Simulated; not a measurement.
Phonons of a relaxed structure of V by density-functional perturbation theory (low response-accuracy setting, no LO–TO term) at Γ and zone-boundary points with q components 0 or ½ of the primitive reciprocal vectors. Calculation: r2SCAN (plane waves to 500 eV, PAW, scalar-relativistic). Γ-centred k-mesh 18×18×18, Fermi–Dirac smearing 0.05 eV. The values are rounded to 5 cm⁻¹; in metals and narrow-gap cells they move by 10 % and more with mesh and smearing.

```
CELL_PARAMETERS angstrom
     -1.49138     1.49138     1.49138
      1.49138    -1.49138     1.49138
      1.49138     1.49138    -1.49138
ATOMIC_POSITIONS crystal
  V  0.00000 0.00000 0.00000
```

Space group Im-3m (No. 229), bcc (W type).

Problem. Are there soft modes? Where, and how strong?

Solution. No instability shows at these points (nothing beyond 15i cm⁻¹, the threshold used here). Other wavevectors were not sampled, so this does not prove stability.

Problem. Give the phonon wavenumbers.

Solution. 
| q | wavenumbers (cm⁻¹; i marks imaginary) |
|---|---|
| Γ | 0 (×3) |
| N (½, 0, 0) | 180, 195, 240 |
| H (½, ½, ½) | 265 (×3) |

No spin polarisation in the result.
